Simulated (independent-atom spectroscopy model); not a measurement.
BaSiPd: electron backscattering and penetration

Material: BaSiPd, density 5.95 g/cm³ (from a DFT-relaxed cell). Monte Carlo simulation with 6000 electron tracks, free-atom Dirac elastic cross sections and the Joy-Luo stopping power; no straggling, secondaries or channelling.

Input settings:

```yaml
task: "sem"
elements: ["Ba", "Si", "Pd"]
counts: [1, 1, 1]
density: 5.95   # g/cm^3
beam_energy: [7, 15, 30]   # keV
tilt: 0   # deg
```

Beam tilt 0° from the normal.

| beam (keV) | backscatter coefficient | mean exit energy / beam energy | depth holding 99 % of tracks (nm) | median deposition depth (nm) | radius holding 90 % of exits (nm) |
| --- | --- | --- | --- | --- | --- |
| 7 | 0.37 | 0.73 | 310 | 92 | 160 |
| 15 | 0.39 | 0.73 | 990 | 290 | 520 |
| 30 | 0.39 | 0.73 | 3100 | 930 | 1700 |

Run: 1.8 s of CPU time on 1 thread of Intel(R) Xeon(R) Processor @ 2.60GHz (shared host), peak memory 0.87 GiB.
